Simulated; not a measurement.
Computed with DFT PBE, scalar-relativistic, plane waves, PAW. All cells share a 420 eV cutoff and Γ-centred k meshes spaced at most 0.3 Å⁻¹ (0.19 for metals, 2π included).

Temperature and zero-point effects are left out. Larger cells and other orderings weren't all tried, so the list isn't exhaustive. The k mesh leaves about 4 meV/atom of noise in metals. Spin–orbit coupling is left out. No run is spin-polarised.

4 distinct structures were compared, and 2 of them are shown here.

(1) Which of these relaxed structures of NbSb2 is the lowest in energy?
A.

Space group P4/nmm:1 (No. 129). a = 4.128 Å, b = 4.128 Å, c = 8.154 Å, α = 90.00°, β = 90.00°, γ = 90.00°
```
atom  site  symmetry       x       y       z
  Nb    2c       4mm  0.0000  0.5000  0.7456
  Sb    2a      -4m2  0.0000  0.0000  0.0000
  Sb    2c       4mm  0.0000  0.5000  0.3820
```

B.

Space group C2/m (No. 12). a = 10.351 Å, b = 3.672 Å, c = 8.419 Å, α = 90.00°, β = 120.06°, γ = 90.00°
```json
{"atom": "Nb", "site": "4i", "symmetry": "m", "x": "0.6515", "y": "0.5000", "z": "0.1900"}
{"atom": "Sb", "site": "4i", "symmetry": "m", "x": "0.9050", "y": "0.5000", "z": "0.1116"}
{"atom": "Sb", "site": "4i", "symmetry": "m", "x": "0.8511", "y": "0.0000", "z": "0.4643"}
```

Answers

(1) B. The C2/m (No. 12) one; the other lies 294 meV/atom higher.

Cost: 6 of the runs behind this (PBE cell relaxation) took 5.4 s to 13 min of wall time each (median 2.7 min), on 1 to 4 threads of various Arm Neoverse and Intel Xeon processors (where recorded). Launch command of the longest: `dft run input.yaml --threads 1 --pin off --max-ram 2560MiB --backend cpu --events-out ev --progress --plain --runs-dir out`. Some hosts were shared, and the program was a development build.
